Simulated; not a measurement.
Sheets of one type (P6/mmm), r²SCAN+D4 in a plane-wave PAW code; HSE06 gaps on those cells.

```tsv
layer	a (Å)
Ag2Rh	4.673
Au2Pt	4.600
AgRh2	4.515
AuPt2	4.533
Ag2Pt	(withheld)
```

Question: Some entries are withheld; supply them.

Answer: 
- Ag2Pt, a (Å): 4.637

Spin orders computed, not proven ground states: Ag2Rh, P6/mmm layer ferromagnetic; AgRh2, P6/mmm layer ferromagnetic. All cells were relaxed under the symmetry of their starts (and spin orders); stability against distortions was not tested throughout. Rows with no word on spin ran without spin polarisation. Scalar-relativistic: spin–orbit coupling is off unless named, which matters more the heavier the elements. Constructed layers (a layer type filled with these elements): Ag2Rh, P6/mmm layer; Au2Pt, P6/mmm layer; AgRh2, P6/mmm layer; AuPt2, P6/mmm layer; Ag2Pt, P6/mmm layer.

Potentials: the later of the program's two PAW sets.
